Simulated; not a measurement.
AlP (zinc blende, F-43m), a = b = c = 5.434 Å, α = β = γ = 90.00°; the cell used has 2 atoms.

This is the LDA-relaxed structure.

Task: All from DFT-LDA with PAW potentials, unless another level is named. Estimate the largest static χ(2) component.

Result: 43 pm/V.

Task: And the static dielectric constant ε0 (ions relaxed, cell fixed)?

Result: 10.5.

Task: And the electronic dielectric constant ε∞ (DFPT)?

Result: 8.33.

The LDA relaxation kept the symmetry of its start; phonons on a q-mesh show no instability.

Potentials: the earlier of the program's two PAW sets. The files were generated under PBE; for other functionals the program regenerates the frozen cores, and for LDA and PBEsol the local potential too.
